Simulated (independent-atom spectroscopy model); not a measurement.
Model calculation of the specular X-ray reflectivity by Parratt recursion with Névot-Croce roughness and Henke factors; no beam divergence or background; θ is the grazing angle of incidence, not 2θ. Photon energy 17479.3 eV (λ = 0.7093 Å).

Task: A film of CuO lies on Si (density 2.33 g/cm³, roughness 0.75 nm). What thickness, density and surface roughness give this curve?

```tsv
θ (°)	log₁₀ R
0.07	-0.02
0.09	-0.02
0.11	-0.03
0.13	-0.04
0.15	-0.08
0.17	-0.48
0.19	-0.94
0.21	-1.19
0.23	-2.22
0.25	-1.54
0.27	-1.92
0.29	-3.01
0.31	-2.17
0.33	-2.28
0.35	-3.28
0.37	-2.96
0.39	-2.67
0.41	-3.08
0.43	-4.31
0.45	-3.27
0.47	-3.22
0.49	-3.87
0.51	-4.44
0.53	-3.68
0.55	-3.78
0.57	-4.70
0.59	-4.65
0.61	-4.13
0.63	-4.35
0.65	-5.62
0.67	-4.98
0.69	-4.62
0.71	-4.93
0.73	-6.79
0.75	-5.37
0.77	-5.12
0.79	-5.53
0.81	-8.37
0.83	-5.80
0.85	-5.65
```

Result: The curve was made with thickness 25.6 nm, density 6.19 g/cm³ and roughness 0.87 nm. In a fit the fringe spacing fixes the thickness, the fringe contrast, and the critical angle where the film's is the higher one, the density, and the decay at high angle the roughness. Three successive clear minima on this grid, from 0.65° to 0.81°, give λ/(2Δsin θ) ≈ 25 nm without a refraction correction.
